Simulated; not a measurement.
The relaxed structure here is a generated cell of GaSb: the first start was made by placing the elements on the sites of a structure type, and the end was not matched to a known phase here, so it may be hypothetical. Known forms of GaSb include space group No. 216.

The end point of a relaxation of GaSb. The numbers are results of PBE (plane waves to 420 eV, PAW, scalar-relativistic), not measurements.

```xyz
6
Lattice="4.4211 0.0000 0.0000 -2.2105 3.8288 0.0000 0.0000 0.0000 9.5952" Properties=species:S:1:pos:R:3 pbc="T T T"
Ga     2.2105     0.0000     4.7976
Ga    -1.1053     1.9144     1.5992
Ga     1.1053     1.9144     7.9960
Sb     2.2105     0.0000     0.0000
Sb    -1.1053     1.9144     6.3968
Sb     1.1053     1.9144     3.1984
```

### Question
Find the space group and the Wyckoff positions (tolerance 0.01 Å).

### Answer
Space group P6₂22 (No. 180); a = b = 4.4211 Å, c = 9.5952 Å, α = β = 90.00°, γ = 120.00°

| atom | site | symmetry | x | y | z |
|---|---|---|---|---|---|
| Ga | 3d | 222 | 0.5000 | 0.0000 | 0.5000 |
| Sb | 3c | 222 | 0.5000 | 0.0000 | 0.0000 |

### Question
Give the shortest distances between elements (the closest pairs, up to four, under 3.6 Å).

### Answer
Ga–Sb 2.73 Å.

- Volume per atom: 27.07 Å³
- Band gap: no gap (metallic)
- Density of states at the Fermi level: about 0.063 states/eV/atom (0.05 eV Fermi–Dirac broadening, 12×12×5 k-mesh)

No spin polarisation in the result.

The run could not lose the symmetry of its start; a randomly shaken copy of 12 atoms returns to this structure.
